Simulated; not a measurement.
# Computed properties of Ce

Ce:
```cif
data_Ce4
_chemical_formula_sum 'Ce4'
_space_group_name_H-M_alt 'Fm-3m'
_space_group_IT_number 225
_space_group_name_Hall '-F 4 2 3'
_cell_length_a 4.52053
_cell_length_b 4.52053
_cell_length_c 4.52053
_cell_angle_alpha 90.000
_cell_angle_beta 90.000
_cell_angle_gamma 90.000
loop_
_atom_site_label
_atom_site_type_symbol
_atom_site_symmetry_multiplicity
_atom_site_Wyckoff_symbol
_atom_site_fract_x
_atom_site_fract_y
_atom_site_fract_z
_atom_site_occupancy
Ce1 Ce 4 a 0.00000 0.00000 0.00000 1
```
(The calculation used a cell of 1 atom; values per cell refer to that cell.)

Space group Fm-3m (No. 225), fcc (Cu type); conventional cell a = b = c = 4.5205 Å, α = β = γ = 90.00°.

Method: the unnamed program at the LDA level (PAW). Geometry: relaxed at this level of theory. Other levels are named where they apply.

**Cell and energy**

```
Quantity              Result
---------------  -----------
Volume per atom     23.09 Å³
Density          10.07 g/cm³
```

**Electronic structure**

```
Property                                                                   Result
------------------------------------  -------------------------------------------
Electronic character                                            metallic (no gap)
Density of states at the Fermi level  1.8 states/eV per atom (mean over ±0.08 eV)
```

**Magnetism**

```
Quantity                                          Result
--------------  ----------------------------------------
Magnetic order  non-magnetic (starting moments vanished)
```

Its a lies over 2 % below tabulated measurements, which for a 4f metal can also mean another valence state (as α- against γ-cerium).

Symmetry was held in the LDA relaxation. The workflow began spin-polarised and lost its moments. The volume lies over 15 % below that of the usual cell of this phase: another minimum, or an error of the functional. The 4f shell is in the valence. No Hubbard U is applied. Spin–orbit coupling is left out wherever it is not named.

Potentials: the later of the program's two PAW sets.
